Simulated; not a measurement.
The calculation used DFT LDA, scalar-relativistic, plane waves, PAW.

Settings: cutoff 420 eV, Γ-centred mesh 18×18×18 on the computed 3-atom cell, Gaussian smearing of 0.10 eV; no spin polarisation.

```
Zr Zn
1.0
    -1.60846    1.60846    6.05864
     1.60846   -1.60846    6.05864
     1.60846    1.60846   -6.05864
Zr Zn
2 1
Direct
  0.63994 0.63994 0.00000
  0.36006 0.36006 0.00000
  0.00000 0.00000 0.00000
```

(1) Is this geometry at equilibrium? Which atom feels the largest force?

(2) Give all forces and the stress.

Results:

(1) It isn't. Atom 2 (Zr) feels (0.00, 0.00, -1.47) eV/Å, 1.475 eV/Å in size, and symmetry-related atoms feel the same size.

(2)
```tsv
atom	Fx	Fy	Fz
Zr1	0.000	0.000	1.475
Zr2	0.000	0.000	-1.475
Zn3	0.000	0.000	0.000
```
Stress (GPa, compression positive):
```
-7.82  0.00  0.00
 0.00 -7.82  0.00
 0.00  0.00 -7.49
```

Timing: the LDA single point behind this (3 atoms in its input) needed 26 s (wall time) on one thread (processor not recorded). The program was a development build.
